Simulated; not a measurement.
Phonons of a relaxed structure of W by density-functional perturbation theory (low response-accuracy setting, no LO–TO term) at Γ and zone-boundary points with q components 0 or ½ of the primitive reciprocal vectors. All values below come from r2SCAN (plane waves to 500 eV, PAW, scalar-relativistic). Γ-centred k-mesh 16×16×16, Fermi–Dirac smearing 0.05 eV. The values are rounded to 5 cm⁻¹; in metals and narrow-gap cells they move by 10 % and more with mesh and smearing.

```xyz
1
Lattice="-1.5846 1.5846 1.5846 1.5846 -1.5846 1.5846 1.5846 1.5846 -1.5846" Properties=species:S:1:pos:R:3 pbc="T T T"
W      0.0000     0.0000     0.0000
```

Space group Im-3m (No. 229), bcc (W type).

Q: Is this structure dynamically stable at those wavevectors?

A: No instability shows at these points (nothing beyond 15i cm⁻¹, the threshold used here). Other wavevectors were not sampled, so this does not prove stability.

Q: Give the phonon wavenumbers.

A: 
```tsv
q	wavenumbers (cm⁻¹; i marks imaginary)
Γ	0 (×3)
N (½, 0, 0)	135, 155, 225
H (½, ½, ½)	185 (×3)
```

No spin polarisation in the result.
